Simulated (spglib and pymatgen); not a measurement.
Li structure problem

```cif
data_Li2
_chemical_formula_sum 'Li2'
_space_group_name_H-M_alt 'P63/mmc'
_space_group_IT_number 194
_space_group_name_Hall '-P 6c 2c'
_cell_length_a 3.01480
_cell_length_b 3.01480
_cell_length_c 5.10832
_cell_angle_alpha 90.000
_cell_angle_beta 90.000
_cell_angle_gamma 120.000
loop_
_atom_site_label
_atom_site_type_symbol
_atom_site_symmetry_multiplicity
_atom_site_Wyckoff_symbol
_atom_site_fract_x
_atom_site_fract_y
_atom_site_fract_z
_atom_site_occupancy
Li1 Li 2 c 0.33333 0.66667 0.25000 1
```

**Question.** Compute the powder pattern for Co Kα radiation (λ = 1.79026 Å).

**Answer.** Simulated powder pattern, Co Kα, λ = 1.79026 Å (kinematic, ideal powder, no thermal factors, no anomalous dispersion; the 30 strongest lines at most, above 1 %, up to 2θ = 90°):

```tsv
2θ (°)	d (Å)	I/Imax (%)	hkl
40.10	2.611	23	(1 0 -1 0)
41.03	2.554	29	(0002)
45.29	2.325	100	(1 0 -1 1)
58.72	1.826	16	(1 0 -1 2)
72.86	1.507	17	(1 1 -2 0)
77.75	1.426	21	(1 0 -1 3)
86.58	1.305	2.7	(2 0 -2 0)
87.19	1.298	21	(1 1 -2 2)
89.00	1.277	3.3	(0004)
```

Structure: Materials Project mp-10173, relaxed with DFT. Analysis: spglib and pymatgen, 0.01 Å.
